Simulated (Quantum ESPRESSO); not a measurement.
```
K2TiF6
1.0
    5.68506     0.00000     0.00000
   -2.84253     4.92341     0.00000
    0.00000     0.00000     4.59016
K Ti F
2 1 6
Direct
  0.33333   0.66667   0.69779
  0.66667   0.33333   0.30221
  0.00000   0.00000   0.00000
  0.31684   0.15842   0.77230
  0.68316   0.84158   0.22770
  0.84158   0.15842   0.77230
  0.15842   0.84158   0.22770
  0.84158   0.68316   0.77230
  0.15842   0.31684   0.22770
```
The cell comes from the Materials Project (a computed structure). It is K2TiF6 in P-3m1; whether this form has been observed was not checked. Stability against distortions was not tested. Forces on the atoms reach 0.12 eV/Å at this level. The run has no spin polarisation.

With PBE (a modified build of Quantum ESPRESSO; gradients by PAW reconstruction on its ground state; JTH PAW datasets, 22.5 Ha):

```csv
quantity,PBE
Vzz F (a.u.),0.440
```

Cores are frozen. Against all-electron runs on small test molecules, this scheme's |Vzz| missed by +10 % on K, −6 to +4 % (−29 % in KF) on F. Ti had no test against all-electron runs. The structure is static (0 K, no zero-point motion).

### Question
What does the LDA, on its own JTH datasets and the same geometry, give?

### Answer
```tsv
quantity	LDA	LDA − PBE
Vzz F (a.u.)	0.408	-0.032
```
